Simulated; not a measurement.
Mn:
```xyz
1
Lattice="-1.3621 1.3621 1.3621 1.3621 -1.3621 1.3621 1.3621 1.3621 -1.3621" Properties=species:S:1:pos:R:3 pbc="T T T"
Mn     0.0000     0.0000     0.0000
```

Relaxed with LDA.

### Question
Which orbitals make up the states near the Fermi level in LDA in a plane-wave PAW code?

### Answer
Within 0.5 eV of the Fermi level: Mn 3d 98 %. Projections are on Löwdin-orthogonalised atomic valence shells; empty p or d shells of many metals are not among them.

### Question
Tabulate the density of states.

### Answer
States/eV per cell of 1 atom, in 0.25 eV bins, energy from the Fermi level.

| E (eV) | total | Mn 3d | Mn 4s | Mn 3p |
|---|---|---|---|---|
| -7.85 | 0.06 | 0.00 | 0.06 | 0.00 |
| -7.60 | 0.07 | 0.00 | 0.07 | 0.00 |
| -7.35 | 0.09 | 0.00 | 0.08 | 0.00 |
| -7.10 | 0.10 | 0.00 | 0.09 | 0.00 |
| -6.85 | 0.11 | 0.01 | 0.10 | 0.00 |
| -6.60 | 0.12 | 0.01 | 0.11 | 0.00 |
| -6.35 | 0.14 | 0.02 | 0.12 | 0.00 |
| -6.10 | 0.17 | 0.03 | 0.13 | 0.00 |
| -5.85 | 0.20 | 0.05 | 0.15 | 0.00 |
| -5.60 | 0.26 | 0.08 | 0.17 | 0.01 |
| -5.35 | 0.58 | 0.34 | 0.22 | 0.01 |
| -5.10 | 0.89 | 0.65 | 0.23 | 0.01 |
| -4.85 | 1.02 | 0.79 | 0.21 | 0.01 |
| -4.60 | 1.21 | 0.99 | 0.20 | 0.01 |
| -4.35 | 1.59 | 1.36 | 0.20 | 0.01 |
| -4.10 | 1.06 | 0.95 | 0.10 | 0.01 |
| -3.85 | 0.81 | 0.75 | 0.04 | 0.00 |
| -3.60 | 0.51 | 0.48 | 0.01 | 0.00 |
| -3.35 | 2.01 | 1.96 | 0.01 | 0.01 |
| -3.10 | 2.00 | 1.94 | 0.02 | 0.01 |
| -2.85 | 1.53 | 1.45 | 0.04 | 0.01 |
| -2.60 | 1.53 | 1.41 | 0.06 | 0.01 |
| -2.35 | 1.83 | 1.64 | 0.12 | 0.01 |
| -2.10 | 2.14 | 1.90 | 0.16 | 0.01 |
| -1.85 | 1.45 | 1.30 | 0.09 | 0.01 |
| -1.60 | 0.66 | 0.55 | 0.06 | 0.00 |
| -1.35 | 0.55 | 0.46 | 0.05 | 0.00 |
| -1.10 | 0.56 | 0.48 | 0.04 | 0.00 |
| -0.85 | 0.64 | 0.57 | 0.03 | 0.00 |
| -0.60 | 0.86 | 0.80 | 0.02 | 0.00 |
| -0.35 | 1.43 | 1.38 | 0.02 | 0.00 |
| -0.10 | 1.89 | 1.85 | 0.02 | 0.00 |
| 0.15 | 2.27 | 2.23 | 0.01 | 0.00 |
| 0.40 | 2.66 | 2.63 | 0.01 | 0.00 |
| 0.65 | 3.28 | 3.24 | 0.03 | 0.00 |
| 0.90 | 1.80 | 1.72 | 0.06 | 0.00 |
| 1.15 | 1.30 | 1.20 | 0.07 | 0.00 |
| 1.40 | 1.14 | 1.04 | 0.07 | 0.00 |
| 1.65 | 1.09 | 1.00 | 0.07 | 0.00 |
| 1.90 | 0.65 | 0.56 | 0.07 | 0.00 |
| 2.15 | 0.33 | 0.24 | 0.08 | 0.00 |
| 2.40 | 0.30 | 0.18 | 0.09 | 0.00 |
| 2.65 | 0.29 | 0.16 | 0.10 | 0.00 |
| 2.90 | 0.28 | 0.14 | 0.10 | 0.00 |
| 3.15 | 0.27 | 0.13 | 0.10 | 0.00 |
| 3.40 | 0.27 | 0.11 | 0.10 | 0.00 |
| 3.65 | 0.26 | 0.10 | 0.10 | 0.00 |
| 3.90 | 0.26 | 0.09 | 0.10 | 0.00 |
| 4.15 | 0.25 | 0.08 | 0.10 | 0.00 |
| 4.40 | 0.24 | 0.07 | 0.10 | 0.00 |
| 4.65 | 0.24 | 0.06 | 0.09 | 0.00 |

Space group Im-3m (bcc (W type)). This is a known high-temperature phase of the composition, computed here at zero pressure and temperature. The LDA relaxation kept the symmetry of its start; its stability against distortions is not shown here. The workflow began spin-polarised and lost its moments. The cell computed holds one magnetic atom, so no antiferromagnetic order was within reach. The volume moved by -31 % from the start of the relaxation. The volume fell by over 15 % from the filed cell, which may lack light atoms or belong to other conditions.

Potentials: the later of the program's two PAW sets.
